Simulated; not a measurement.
**AcSe (zincblende structure)**

Level of theory: DFT, PBEsol, scalar-relativistic, no spin polarisation; plane waves to 600 eV with PAW datasets, Γ-centred 8×8×8 mesh, 0.05 eV Gaussian smearing. The datasets are the program's generated set soft_2.

```cif
data_structure
_symmetry_space_group_name_H-M 'F-43m'
_symmetry_Int_Tables_number 216
_cell_length_a 6.9269
_cell_length_b 6.9269
_cell_length_c 6.9269
_cell_angle_alpha 90.000
_cell_angle_beta 90.000
_cell_angle_gamma 90.000
_cell_volume 332.37
loop_
_atom_site_label
_atom_site_type_symbol
_atom_site_symmetry_multiplicity
_atom_site_Wyckoff_symbol
_atom_site_fract_x
_atom_site_fract_y
_atom_site_fract_z
_atom_site_occupancy
Ac1 Ac 4 a 0.00000 0.00000 0.00000 1
Se1 Se 4 d 0.25000 0.25000 0.75000 1
```

The cell came from substitution into a structure type; whether the compound takes it is for experiment to say.

The cell above was scaled in volume, its shape and atoms being fixed by the lattice's symmetry. Energies are counted from the cell above.

The cell is relaxed to zero pressure at this level.

| V (Å³/atom) | ΔE (meV/atom) | P (GPa) |
| --- | --- | --- |
| 39.88 | 9.8 | 2.0 |
| 40.72 | 2.4 | 0.9 |
| 41.55 | 0.0 | 0.0 |
| 42.38 | 2.1 | -0.7 |
| 43.21 | 8.0 | -1.4 |

Question: What do the points give for the equilibrium volume, the bulk modulus and its pressure derivative (third-order Birch–Murnaghan)?

Answer: V0 = 41.55 Å³/atom, B0 = 43 GPa, B0′ isn't fixed: the energies give 5.9, and a fit of the pressures differs by over 0.35.

B0·V0 = 42.8 GPa × 41.55 Å³ = 11.09 eV/atom sets the scale: near the minimum ΔE ≈ ½ B0 V0 x², with x = V/V0 − 1, and a pressure of 0.4 GPa squeezes the volume by about 1 %. At the ends of the curve: x = −4.0 % predicts 9.0 meV/atom and the run gives 9.8; x = +4.0 % predicts 8.8 meV/atom and the run gives 8.0. Compression costs more and expansion less than the parabola says, since the crystal stiffens as it shrinks; B0′ measures that.

No spin–orbit coupling, a notable omission for heavy elements. The cell is a metal with an odd number of electrons, and spin polarisation wasn't tried.

Timing: 5 of the runs behind this (PBEsol single point; inputs of 2 atoms) took 3.2 to 13 s of wall time each (median 4.1 s), on 4 threads (processor not recorded). The program was a development build.
